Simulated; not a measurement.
Input file for the unnamed code:

Unnamed-code input:
```yaml
crystal:
  lattice:
    - [0.0, 4.3479498544, 4.3479498544]
    - [4.3479498544, 0.0, 4.3479498544]
    - [4.3479498544, 4.3479498544, 0.0]
  atoms:
    - { symbol: K, position: [0.25, 0.25, 0.25] }
    - { symbol: K, position: [0.75, 0.75, 0.75] }
    - { symbol: K, position: [0.5, 0.5, 0.5] }
    - { symbol: Ga, position: [0.0, 0.0, 0.0] }
    - { symbol: F, position: [0.7827700804, 0.2172299196, 0.2172299196] }
    - { symbol: F, position: [0.2172299196, 0.7827700804, 0.7827700804] }
    - { symbol: F, position: [0.2172299196, 0.7827700804, 0.2172299196] }
    - { symbol: F, position: [0.7827700804, 0.2172299196, 0.7827700804] }
    - { symbol: F, position: [0.2172299196, 0.2172299196, 0.7827700804] }
    - { symbol: F, position: [0.7827700804, 0.7827700804, 0.2172299196] }
kpoints:
  mp_grid: { grid: [6, 6, 6] }
  band_path:
    path:
      - [[0.0, 0.0, 0.0], [0.5, 0.0, 0.5], [0.625, 0.25, 0.625]]  # Γ-X-U
      - [[0.375, 0.375, 0.75], [0.0, 0.0, 0.0], [0.5, 0.5, 0.5], [0.5, 0.25, 0.75], [0.5, 0.0, 0.5]]  # K-Γ-L-W-X
      - [VBM, CBM]
    npoints: 18
hamiltonian:
  xc: r2scan
  pseudopotentials: { kind: paw }
scf:
  n_extra_bands: 20
  convergence: { dr2_threshold: 0.0000000001 }
  occupations: { method: fixed }
checkpoint: { write: static.run }
output:
  forces: true
  stress: true
  eigenvalues: true
  cutoff_correction: 700 eV
  dos:
    e_range: [-15.0, 12.0]
    de: 0.05
    nscf_kmesh: { grid: [9, 9, 9] }
    projected: { site_lists: { cell: [F, Ga, K] } }
```

Output (shortened):

```
Pseudopotentials: kind: paw
Pseudopotential: K, paw, valence charge 9
Pseudopotential: Ga, paw, valence charge 13
Pseudopotential: F, paw, valence charge 7
Functional definition: r2SCAN
Crystal: 10 atoms, lattice volume = 164.393 Å³
Basis set: ecut = 500 eV, 4279 PW (Γ), exchange–correlation on 180×180×180 points (64 copies of the dense FFT grid, shifted against one another)
Bands: 61, of which v1, the nominal top of the filled ones, is band 41 counted from 1 (40 counted from 0)
Symmetry: 48 space group operations
Space group: Fm-3m (ITA 225), of the structure as read, at distance tolerance 5.5e-5 Å
k-points: 16 of 216
PAW frozen core: K, regenerated for the run's functional
PAW frozen core: Ga, regenerated for the run's functional
PAW frozen core: F, regenerated for the run's functional
Initial wavefunctions: pseudopotential atomic-orbital guess
Eigensolver: davidson
Functional: x = r2scan, c = r2scan; τ floored in thin density (d = 2e-4 eV/Å³)
SCF iter   1: F=—  HF=-13289.053478 eV  |F-HF|=—  |Δ(HF+E_count)|=         —  Δρ=8.61e-3  dr2=8.51e-2  dr2_τ=1.94e-1  ethr=1.77e-3  ⟨swp⟩=5.0  Hψ=3447  notcnv=0  defer=262
all-band conjugate gradients solve this SCF's bands
preconditioner: auto → Resta (q_TF=auto, 2.430 Å⁻¹)
SCF iter   2: F=—  HF=-13289.213102 eV  |F-HF|=—  |Δ(HF+E_count)|=   1.60e-1  Δρ=3.79e-3  dr2=1.01e-2  dr2_τ=1.67e-3  ethr=1.04e-4  ⟨swp⟩=3.0  Hψ=1853  notcnv=0  defer=285
SCF iter   3: F=—  HF=-13289.212787 eV  |F-HF|=—  |Δ(HF+E_count)|=   3.15e-4  Δρ=1.51e-3  dr2=1.72e-3  dr2_τ=1.90e-4  ethr=1.23e-5  ⟨swp⟩=3.0  Hψ=1155  notcnv=0  defer=286
SCF iter   4: F=—  HF=-13289.212503 eV  |F-HF|=—  |Δ(HF+E_count)|=   2.83e-4  Δρ=1.55e-4  dr2=2.83e-5  dr2_τ=6.31e-6  ethr=2.10e-6  ⟨swp⟩=2.0  Hψ=1282  notcnv=0  defer=286
SCF iter   5: F=—  HF=-13289.212509 eV  |F-HF|=—  |Δ(HF+E_count)|=   5.52e-6  Δρ=9.54e-5  dr2=8.63e-6  dr2_τ=1.44e-6  ethr=3.45e-8  ⟨swp⟩=2.0  Hψ=1248  notcnv=0  defer=249
SCF iter   6: F=—  HF=-13289.212512 eV  |F-HF|=—  |Δ(HF+E_count)|=   3.20e-6  Δρ=1.87e-5  dr2=5.04e-7  dr2_τ=8.09e-8  ethr=1.05e-8  ⟨swp⟩=2.1  Hψ=1216  notcnv=0  defer=243
SCF iter   7: F=—  HF=-13289.212358 eV  |F-HF|=—  |Δ(HF+E_count)|=   1.54e-4  Δρ=6.59e-6  dr2=5.36e-8  dr2_τ=5.57e-9  ethr=6.15e-10  ⟨swp⟩=2.0  Hψ=1420  notcnv=0  defer=242
SCF iter   8: F=—  HF=-13289.212358 eV  |F-HF|=—  |Δ(HF+E_count)|=   2.37e-8  Δρ=7.49e-7  dr2=6.79e-10  dr2_τ=8.48e-11  ethr=6.53e-11  ⟨swp⟩=2.0  Hψ=1334  notcnv=0  defer=242
SCF iter   9: F=-13289.212358 eV  HF=-13289.212358 eV  |F-HF|=9.09e-12  |Δ(HF+E_count)|=  8.89e-10  Δρ=9.35e-8  dr2=1.06e-11  dr2_τ=1.98e-12  ethr=1.00e-12  ⟨swp⟩=12.2  Hψ=6160  notcnv=0
SCF 1 converged in 9 iterations: F = -13289.212358 eV  dr2 = 1.06e-11
NSCF: frozen V_eff on 16 k-points
NSCF: frozen V_eff on 16 k-points
NSCF: frozen V_eff on 16 k-points
NSCF: frozen V_eff on 1 k-points
NSCF: frozen V_eff on 2 k-points
NSCF: frozen V_eff on 2 k-points
NSCF: frozen V_eff on 2 k-points
NSCF: frozen V_eff on 2 k-points
NSCF: frozen V_eff on 129 k-points
NSCF: frozen V_eff on 35 k-points
SCF converged after 9 iterations
Free energy (F): -13289.212358 eV
Harris-Foulkes:  -13289.212358 eV  (|F-HF|=9.09e-12)
Internal energy: -13289.212358 eV  (E = F + TS)
E sigma→0 (E₀):  -13289.212358 eV
Estimated correction to a cutoff of 700 eV: -0.041219 eV
Fermi energy:    0.846665 eV
--- Per-component energies (eV) ---
  E_band       = -663.347620
  E_kinetic    = 2130.967692
  E_local      = -8154.074833  (includes V_loc(G=0)·N_el)
  E_nonlocal   = 913.938611
  E_hartree    = 3308.251190
  E_xc         = -940.708989
  E_vxc        = -1318.220677  (∫ρ·V_xc dr)
  E_paw        = -5599.868944  (= ΣΔE_a)
  E_vpaw       = -941.173207  (= ΣTr[D̂ρ^β])
  E_aug_tail   = 0.005781  (compensation charges beyond the density's cutoff)
  E_vtau       = 88.706676  (kinetic-family band-sum trace: ∫τ·v_τ [+ j·A + Jᵃ·Aᵃ] dr)
  E_ewald      = -4946.292891
  E_core_change = -1.429974  (= ΣΔE_core)
  E_smearing   =  0.000000  (= −TS)
  E_closure    = 0.000000  (closes the sum)
  Σ components = -13289.212358   (vs F -13289.212358, Δ=0.00e0)
  [band-id]    e_kinetic+e_local+e_nonlocal+2·e_hartree+e_vxc+e_vpaw+e_augmentation_tail+e_vtau = -663.347578   (vs E_band -663.347620, Δ=4.24e-5)
--- Forces (eV/Å), atoms counted from 1 ---
  atom   1  K      0.00000000     0.00000000     0.00000000
  atom   2  K      0.00000000     0.00000000     0.00000000
  atom   3  K      0.00000000     0.00000000     0.00000000
  atom   4  Ga     0.00000000     0.00000000     0.00000000
  atom   5  F     -0.00183395     0.00000000     0.00000000
  atom   6  F      0.00183395     0.00000000     0.00000000
  atom   7  F      0.00000000    -0.00183395     0.00000000
  atom   8  F      0.00000000     0.00183395     0.00000000
  atom   9  F      0.00000000     0.00000000    -0.00183395
  atom  10  F      0.00000000     0.00000000     0.00183395
  max |Σ_I F_I| component: 4.38e-19 eV/Å
--- Stress (GPa, compression-positive) ---
       -0.005899       0.000000       0.000000
        0.000000      -0.005899       0.000000
        0.000000       0.000000      -0.005899
  P = ⅓ Tr σ = -0.0059 GPa (-0.059 kbar)
  The stress holds the Pulay correction. Without it, at fixed plane waves, as pw.x and ABINIT print it: P = -0.0973 GPa
  The stress includes an estimate of the error left by incomplete SCF convergence (largest component  0.0000 GPa …
--- Band table (eV; the first three rows and the last of 16) ---
  k-point 0: bands = ["-26.5316", "-26.5162", "-25.1563", "-20.4132", "-19.9320", "-19.9320", "-19.9320", "-19.8213", "-19.8213", "-9.8519", "-9.8519", "-9.8519", "-9.8281", "-9.8281", "-9.2727", "-9.2727", "-9.2727", "-9.2300", "-9.2300", "-9.2300", "-7.9875", "-7.9875", "-7.9875", "-3.5170", "-1.3685", "-1.3685", "-1.3685", "-0.6264", "-0.6264", "-0.6264", "0.2818", "0.2818", "0.2818", "0.3148", "0.3148", "0.3977", "0.3977", "0.3977", "0.8467", "0.8467", "0.8467", "7.8157", "11.0677", "11.0677", "11.7472", "11.7472", "11.7472", "12.1289", "12.2473", "12.2473", "12.2473", "13.7467", "14.0465", "14.0465", "14.0465", "14.4353", "14.4353", "16.4583", "16.4583", "16.7958", "16.7958"]
  k-point 1: bands = ["-26.5303", "-26.5169", "-25.1562", "-20.4250", "-19.9272", "-19.9272", "-19.9223", "-19.8264", "-19.8264", "-9.8509", "-9.8509", "-9.8487", "-9.8392", "-9.8392", "-9.2679", "-9.2679", "-9.2656", "-9.2291", "-9.2291", "-9.2202", "-8.0056", "-7.9668", "-7.9668", "-3.4327", "-1.4442", "-1.4229", "-1.4229", "-0.6248", "-0.5980", "-0.5980", "0.2341", "0.2341", "0.2909", "0.2977", "0.2977", "0.2998", "0.4701", "0.4701", "0.8164", "0.8164", "0.8267", "8.1085", "11.2033", "11.2033", "11.5821", "11.8745", "11.8745", "12.1175", "12.2332", "12.2482", "12.2482", "13.5273", "13.7816", "13.7816", "14.5309", "14.6256", "14.6256", "16.0610", "16.1842", "16.1842", "16.6407"]
  k-point 2: bands = ["-26.5268", "-26.5191", "-25.1560", "-20.4475", "-19.9160", "-19.9160", "-19.9042", "-19.8386", "-19.8386", "-9.8637", "-9.8637", "-9.8460", "-9.8460", "-9.8424", "-9.2552", "-9.2552", "-9.2446", "-9.2309", "-9.2309", "-9.2086", "-8.0395", "-7.9255", "-7.9255", "-3.2446", "-1.6144", "-1.5253", "-1.5253", "-0.6122", "-0.5301", "-0.5301", "0.0732", "0.1232", "0.1232", "0.3105", "0.3105", "0.3405", "0.5627", "0.5627", "0.7590", "0.7590", "0.7819", "8.8724", "10.9653", "11.5606", "11.5606", "12.1065", "12.1577", "12.1577", "12.2056", "12.2056", "12.2790", "13.3837", "13.3837", "13.4525", "14.7550", "14.7550", "14.9579", "15.5103", "15.8807", "15.8807", "16.3368"]
  k-point 15: bands = ["-26.5234", "-26.5211", "-25.1560", "-20.4437", "-19.9363", "-19.9348", "-19.9154", "-19.8305", "-19.8108", "-9.8515", "-9.8426", "-9.8420", "-9.8404", "-9.8341", "-9.2624", "-9.2538", "-9.2454", "-9.2180", "-9.1977", "-9.1927", "-7.9892", "-7.9863", "-7.9602", "-3.3709", "-1.5617", "-1.3780", "-1.3746", "-0.7062", "-0.4974", "-0.3748", "0.1615", "0.1847", "0.1858", "0.1915", "0.2030", "0.2533", "0.2898", "0.4866", "0.5656", "0.6586", "0.7879", "10.1123", "10.5918", "11.0452", "11.4255", "11.8766", "12.2630", "12.4930", "12.7314", "12.8276", "13.1988", "13.2950", "13.4905", "13.6311", "14.0360", "14.3961", "14.6750", "14.8118", "14.9270", "16.0101", "16.4397"]
  band table: 61 of 61 bands, residual norms ≤ 1.0e-3 eV
```

Cost: about 120 core-seconds (a rough figure) on shared cores.

The first step of the workflow began from a Materials Project structure, measured or hypothetical; the Crystallography Open Database files this formula in space group No. 225, but the cells were not matched. Its standing as an ambient phase is unchecked. Symmetry was held in the r²SCAN relaxation; its stability against distortions is not shown here. Spin–orbit coupling is left out wherever it is not named.

Potentials: the later of the program's two PAW sets.

The unnamed code is a plane-wave DFT program.
